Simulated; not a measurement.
A starting guess for Bi2Te3:

```yaml
crystal:
  lattice:
    - [2.18457, 1.26126, 10.14098]
    - [-2.18457, 1.26126, 10.14098]
    - [0.00000, -2.52252, 10.14098]
  atoms:
    - { symbol: Bi, position: [0.39900, 0.39900, 0.39900] }
    - { symbol: Bi, position: [0.60100, 0.60100, 0.60100] }
    - { symbol: Te, position: [0.00000, 0.00000, 0.00000] }
    - { symbol: Te, position: [0.20800, 0.20800, 0.20800] }
    - { symbol: Te, position: [0.79200, 0.79200, 0.79200] }
```

### Question
What pressure and largest force component does r²SCAN+D4 (plane waves, PAW) find here?

### Answer
0.5 GPa and 0.66 eV/Å.

### Question
Cell and atoms are relaxed under the start's symmetry. What changes?

### Answer
The volume grows by 5.3 % and the energy changes by -24 meV/atom; space group R-3m. Structure at the end of this first relaxation, on a coarse k-mesh:
```yaml
crystal:
  lattice:
    - [2.19919, 1.26970, 10.54117]
    - [-2.19919, 1.26970, 10.54117]
    - [0.00000, -2.53940, 10.54117]
  atoms:
    - { symbol: Bi, position: [0.39792, 0.39792, 0.39792] }
    - { symbol: Bi, position: [0.60208, 0.60208, 0.60208] }
    - { symbol: Te, position: [0.00000, 0.00000, 0.00000] }
    - { symbol: Te, position: [0.21461, 0.21461, 0.21461] }
    - { symbol: Te, position: [0.78539, 0.78539, 0.78539] }
```

The cell was relaxed with r²SCAN+D4 under the symmetry of its start. Spin–orbit coupling is left out wherever it is not named.

Potentials: the later of the program's two PAW sets.
